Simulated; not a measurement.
Here is the system:

GaN:
```
GaN
1.0
    0.00000     2.13404     2.13404
    2.13404     0.00000     2.13404
    2.13404     2.13404     0.00000
N Ga
1 1
Cartesian
  0.00000   0.00000   0.00000
  2.13404   2.13404   2.13404
```

This is the PBE-relaxed structure.

Q: All from PBE (plane waves, PAW), unless another level is named. Give the Debye temperature from the elastic constants.

A: 684 K.

Q: Give the vibrational entropy at 300 K.

A: 21.8 J/(K·mol of atoms).

Space group Fm-3m (rock salt). This is a known high-pressure phase of the composition, computed here at zero pressure and temperature. Symmetry was held in the PBE relaxation; phonons on a q-mesh show no instability.

Potentials: the later of the program's two PAW sets.
